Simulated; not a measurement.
ZnInNO:
```yaml
crystal:
  lattice:
    - [3.43928, 0.00000, 0.00000]
    - [-1.71964, 2.97850, 0.00000]
    - [0.00000, 0.00000, 5.39802]
  atoms:
    - { symbol: In, position: [0.33333, 0.66667, 0.51024] }
    - { symbol: Zn, position: [0.66667, 0.33333, 0.99672] }
    - { symbol: O, position: [0.33333, 0.66667, 0.11100] }
    - { symbol: N, position: [0.66667, 0.33333, 0.63204] }
```

Relaxed with PBEsol. Special points in fractions of this cell's reciprocal vectors: Γ (0.000, 0.000, 0.000); M (0.500, 0.000, 0.000); K (0.333, 0.333, 0.000); A (0.000, 0.000, 0.500); L (0.500, 0.000, 0.500); H (0.333, 0.333, 0.500).

Question: List the band energies nearest the Fermi level at these points for plane-wave PAW PBEsol.

Answer: In eV from the Fermi level; about four levels below and three above (degenerate sets whole), none deeper than 8.9 eV; … stands for higher levels left out; points with the same levels are listed once.

| k | below | above |
|---|---|---|
| Γ | -0.48 -0.12 -0.03 -0.03 | 3.45 7.31 … |
| M | -3.46 -2.78 -1.66 -1.09 | 4.21 5.12 5.77 |
| K | -4.36 -2.93 -2.24 -1.92 | 5.84 5.86 6.03 |
| A | -1.40 -1.40 -0.15 -0.15 | 2.37 2.77 7.42 |
| L | -2.36 -2.20 -1.49 -1.25 | 3.63 4.41 6.64 |
| H | -3.62 -3.14 -1.98 -0.99 | 5.16 5.98 6.64 |

Space group P3m1. The start of the workflow was typed in or built on a structure type; neither database checked (COD, Materials Project) lists it. Its standing as an ambient phase is unchecked. The cell was relaxed with PBEsol under the symmetry of its start; whether a distortion lowers the energy is not shown. The Fermi level of a semimetal is unsure by some 0.05 eV on such meshes. Scalar-relativistic: spin–orbit coupling is off unless named, which matters more the heavier the elements.

Potentials: the earlier of the program's two PAW sets. The files were generated under PBE; for other functionals the program regenerates the frozen cores, and for LDA and PBEsol the local potential too.
